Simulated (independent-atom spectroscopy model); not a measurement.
X-ray reflectivity of IrO₂ / LiNbO₃ / La₂O₃ / Si₃N₄ / SiO₂

Simulated: specular X-ray reflectivity by Parratt recursion with Névot-Croce roughness and Henke factors; no beam divergence or background; θ is the grazing angle of incidence, not 2θ. Photon energy 10000 eV; layers from the top.

```
 layer  density (g/cm³)  thickness (nm)  roughness of its top (nm)
  IrO₂            10.16             7.6                       0.22
LiNbO₃             4.27            13.2                       0.16
 La₂O₃             6.23            14.5                       0.96
 Si₃N₄             3.03            12.9                       0.17
  SiO₂              2.2       substrate                       0.54
```

(θ (°), log₁₀ R): (0.070, -0.01), (0.090, -0.01), (0.110, -0.02), (0.130, -0.02), (0.150, -0.03), (0.170, -0.03), (0.190, -0.04), (0.210, -0.05), (0.230, -0.06), (0.250, -0.11), (0.270, -0.33), (0.290, -0.18), (0.310, -0.25), (0.330, -0.45), (0.350, -0.51), (0.370, -0.59), (0.390, -0.82), (0.410, -0.94), (0.430, -0.96), (0.450, -1.07), (0.470, -1.31), (0.490, -1.74), (0.510, -2.15), (0.530, -2.07), (0.550, -2.28), (0.570, -3.03), (0.590, -2.45), (0.610, -2.22), (0.630, -2.44), (0.650, -2.69), (0.670, -2.36), (0.690, -2.14), (0.710, -2.09), (0.730, -2.15), (0.750, -2.30), (0.770, -2.38), (0.790, -2.29), (0.810, -2.28), (0.830, -2.49), (0.850, -2.85), (0.870, -2.83), (0.890, -2.69), (0.910, -2.79), (0.930, -3.16), (0.950, -3.72), (0.970, -3.77), (0.990, -3.55), (1.010, -3.56), (1.030, -3.87), (1.050, -3.69)

The reflectivity stays below one half from 0.33° on. Away from its ends the grid shows 8 minima deeper than 0.02 in log₁₀ R, and log₁₀ R is -3.7 at 1.05°. Above the critical angle this step would barely resolve the fastest fringes.
